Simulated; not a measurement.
BN (space group Fmm2)

```xyz
2
Lattice="0.0000 3.2777 2.1533 1.2451 0.0000 2.1533 1.2451 3.2777 0.0000" Properties=species:S:1:pos:R:3 pbc="T T T"
B      1.2451     3.2777     0.0005
N      1.2451     3.2777     2.8707
```

The slice is a (101) plane (indices of the conventional cell) through the point (0.667, 0.667, 0.333) (fractional), spanned by u = [1 0 -1] and v = [1 -1 1] in vectors of this cell: u (2.49 Å) and v (6.56 Å, at 90° to u). It covers one period; positions are fractions (u, v).

Method: LDA (plane waves to 420 eV, PAW, scalar-relativistic). k mesh 16×16×16. Inside the PAW spheres the values are not all-electron values, and peaks at nuclei hang on which shells count as valence. BN was relaxed with its symmetry unable to fall. This structure of BN comes from the Materials Project and wasn't matched to a measured cell, so whether it has been observed is unchecked; the measured ambient cells at hand have space group No. 186 or 194 or 216.

Task: Sketch the electron localisation function (ELF) on this plane as a map.

Result: 
```
|x*@@==@@#|
|@@@%==%@@|
|@@%+::+%@|
|#*+-..:+*|
|::.    .:|
|         |
|         |
|.    .:::|
|:....-==-|
|-:..:=+*=|
|-:::-=++=|
|-:::--++=|
|-:::-=++=|
|-:..:=+*=|
|:....-==-|
|.    .:::|
|         |
|         |
|::.    .:|
|#*+-..:+*|
|@@%+::+%@|
|@@@%==%@@|
|x*@@==@@*|
|xx@@==@@x|
```
Scale: ten equal steps from 0.01 (start of ' ') to 0.82 (end of '@'), in the order ' .:-=+*#%@'. Values: electron localisation function (ELF). The map has 9 points along u (one character each, u = 0 at the left) and 24 along v (v = 0 in the bottom row). Points within 0.3 Å of a nucleus are blanked (x), as the pseudised field means little there.
